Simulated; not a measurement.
ZnO (wurtzite, P6_3mc) under volume change, plane-wave PAW PBE, shape and atoms relaxed at each volume.

```csv
V (Å³/atom),E − E(relaxed) (meV/atom),P (GPa),gap on the k-mesh (eV)
11.216,?,?,?
11.586,20.0,9.15,0.83
11.956,4.7,4.21,0.79
12.326,0.0,0.01,0.74
12.695,?,?,?
13.065,16.0,-6.60,0.66
13.435,34.3,-9.18,0.61
```

Problem. What belongs in the gaps?

Solution. 
- 12.695, E − E(relaxed) (meV/atom): 4.2
- 12.695, P (GPa): -3.56
- 12.695, gap on the k-mesh (eV): 0.70
- 11.216, E − E(relaxed) (meV/atom): 47.7
- 11.216, P (GPa): 14.99
- 11.216, gap on the k-mesh (eV): 0.88

Problem. What does a third-order Birch–Murnaghan fit give for V₀, B₀ and B′?

Solution. V₀ = 12.33 Å³/atom, B₀ = 129 GPa, B′ = 4.4.

Problem. How does the gap respond to pressure near equilibrium?

Solution. dE_g/d ln V ≈ -1.5 eV, so dE_g/dP = −(dE_g/d ln V)/B₀ ≈ 11 meV/GPa (for the gap sampled on this mesh).

Symmetry was held in the PBE relaxation; phonons on a q-mesh show no instability.

Potentials: the later of the program's two PAW sets.
